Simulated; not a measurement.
PaTl₂ in the MoSi2-type structure

The computed numbers are results of PBE, scalar-relativistic (collinear spin) in a plane-wave PAW code at 420 eV, 14×14×14 k-mesh, Gaussian smearing of 0.05 eV; PAW files: the program's generated set soft_2.

```
Pa Tl
1.0
    -1.65685    1.65685    7.48207
     1.65685   -1.65685    7.48207
     1.65685    1.65685   -7.48207
Pa Tl
1 2
Cartesian
  0.0000 0.0000 0.0000
  0.0000 0.0000 5.0312
  0.0000 0.0000 9.9329
```

The cell came from substitution into a structure type; no database entry of this phase was matched, which doesn't show that none exists.

Magnetic state: ferromagnetic, site spin moments Pa 0.88 μB.

Question: Which orbitals carry the states at the Fermi level, and how many states are there?

Answer: Within 0.1 eV of it: Pa 5f 60 %, Pa 6d 21 %, Tl 6p 11 % (shares among the projected shells; no valence p shell of Pa is among them). The density of states at the Fermi level is about 5.3 states/eV per cell, averaged over 0.3 eV.

Density of states (tetrahedra, averaged over 0.3 eV; states/eV per cell of 3 atoms; energy in eV from the Fermi level; projections on Löwdin-orthogonalised atomic orbitals, summed over sites):

| E | total | Pa 5f up | Pa 5f down | Tl 6p | Pa 6d up | Pa 6d down |
| --- | --- | --- | --- | --- | --- | --- |
| -5.80 | 1.5 | 0.0 | 0.0 | 0.2 | 0.1 | 0.1 |
| -5.50 | 1.2 | 0.0 | 0.0 | 0.2 | 0.1 | 0.1 |
| -5.20 | 0.8 | 0.0 | 0.0 | 0.1 | 0.1 | 0.1 |
| -4.90 | 0.7 | 0.0 | 0.0 | 0.1 | 0.1 | 0.1 |
| -4.60 | 0.5 | 0.0 | 0.0 | 0.0 | 0.1 | 0.1 |
| -4.30 | 0.2 | 0.0 | 0.0 | 0.0 | 0.0 | 0.0 |
| -4.00 | 0.1 | 0.0 | 0.0 | 0.0 | 0.0 | 0.0 |
| -3.70 | 0.1 | 0.0 | 0.0 | 0.0 | 0.0 | 0.0 |
| -3.40 | 0.2 | 0.0 | 0.0 | 0.1 | 0.0 | 0.0 |
| -3.10 | 0.4 | 0.0 | 0.0 | 0.2 | 0.0 | 0.0 |
| -2.80 | 0.5 | 0.0 | 0.0 | 0.3 | 0.1 | 0.0 |
| -2.50 | 0.9 | 0.0 | 0.0 | 0.5 | 0.2 | 0.1 |
| -2.20 | 2.3 | 0.1 | 0.0 | 1.1 | 0.5 | 0.3 |
| -1.90 | 2.8 | 0.1 | 0.1 | 1.4 | 0.5 | 0.4 |
| -1.60 | 2.3 | 0.1 | 0.1 | 1.0 | 0.4 | 0.4 |
| -1.30 | 1.6 | 0.1 | 0.1 | 0.5 | 0.4 | 0.2 |
| -1.00 | 2.1 | 0.3 | 0.1 | 0.5 | 0.7 | 0.3 |
| -0.70 | 2.9 | 0.5 | 0.2 | 0.6 | 0.7 | 0.6 |
| -0.40 | 3.4 | 0.9 | 0.4 | 0.6 | 0.5 | 0.8 |
| -0.10 | 4.9 | 2.5 | 0.4 | 0.6 | 0.6 | 0.5 |
| 0.20 | 6.7 | 3.2 | 1.2 | 0.6 | 0.6 | 0.6 |
| 0.50 | 9.4 | 3.7 | 3.5 | 0.6 | 0.3 | 0.7 |
| 0.80 | 9.2 | 3.7 | 3.8 | 0.6 | 0.2 | 0.4 |
| 1.10 | 10.1 | 4.3 | 4.2 | 0.7 | 0.4 | 0.2 |
| 1.40 | 7.0 | 1.5 | 3.7 | 0.6 | 0.5 | 0.4 |
| 1.70 | 4.0 | 0.5 | 2.0 | 0.6 | 0.3 | 0.4 |
| 2.00 | 3.6 | 0.4 | 1.4 | 0.7 | 0.4 | 0.3 |
| 2.30 | 2.6 | 0.3 | 0.6 | 0.7 | 0.4 | 0.4 |
| 2.60 | 2.0 | 0.1 | 0.4 | 0.6 | 0.3 | 0.4 |
| 2.90 | 1.6 | 0.1 | 0.1 | 0.5 | 0.4 | 0.3 |
| 3.20 | 2.4 | 0.2 | 0.1 | 0.8 | 0.7 | 0.4 |
| 3.50 | 3.0 | 0.1 | 0.2 | 1.0 | 0.7 | 0.7 |
| 3.80 | 2.6 | 0.1 | 0.1 | 0.8 | 0.6 | 0.7 |
| 4.10 | 2.4 | 0.1 | 0.1 | 0.8 | 0.6 | 0.6 |
| 4.40 | 2.3 | 0.0 | 0.1 | 0.7 | 0.6 | 0.6 |
| 4.70 | 2.4 | 0.0 | 0.1 | 0.8 | 0.4 | 0.6 |
| 5.00 | 2.4 | 0.0 | 0.1 | 1.0 | 0.4 | 0.5 |

For elements this heavy, spin–orbit coupling would shift levels and gaps; it isn't included here. The run wasn't fully tested for a lower electronic state. Site moments are of spin, integrated over atomic spheres. Only parallel moments were tried, so the real magnetic order may be another.

The run behind this (3 atoms in its input, 2 SCF iterations) took 4.4 min of wall time on 2 threads (processor not recorded). The program was a development build.
